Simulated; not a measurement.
Input and command of a plane-wave DFT calculation:

```yaml
crystal:
  lattice:
    - [5.7048548541, 0.0, 0.0]
    - [-2.852427427, 4.9405492286, 0.0]
    - [0.0, 0.0, 4.4592571551]
  atoms:
    - { symbol: Rh, position: [0.5, 0.0, 0.0] }
    - { symbol: Rh, position: [0.5, 0.5, 0.0] }
    - { symbol: Rh, position: [0.0, 0.5, 0.0] }
    - { symbol: Ru, position: [0.3333333333, 0.6666666667, 0.5] }
    - { symbol: Ru, position: [0.6666666667, 0.3333333333, 0.5] }
    - { symbol: Ru, position: [0.0, 0.0, 0.0] }
basis:
  ecutwfc: 500
kpoints:
  mp_grid: { grid: [6, 6, 4] }
hamiltonian:
  xc: r2scan
scf:
  occupations: { method: gaussian, width: 0.1 }
output:
  forces: true
  stress: true
  eigenvalues: true
relax:
  adjacent_minimum: "off"
  f_tol: 0.05
  max_steps: 60
  cell: { stress_tol: 0.5 }
```

```bash
dft run input.yaml --threads 1 --pin off --max-ram 2560MiB --backend cpu --events-out ev --progress --plain --runs-dir out
```

Processor: AMD EPYC 9R45 96-Core Processor (Zen 5), 1 thread, on a host shared with other jobs.

Problem. How long does it run, and how much memory does it take?

Solution. About 42 s on 1 thread of AMD EPYC 9R45 96-Core Processor (Zen 5), on a shared host, peak memory 0.87 GiB. It solves 60 bands at 21 k points (the mesh reduced by symmetry) with about 2499 plane waves (on the last cell), in 50 SCF iterations over 6 ionic steps.
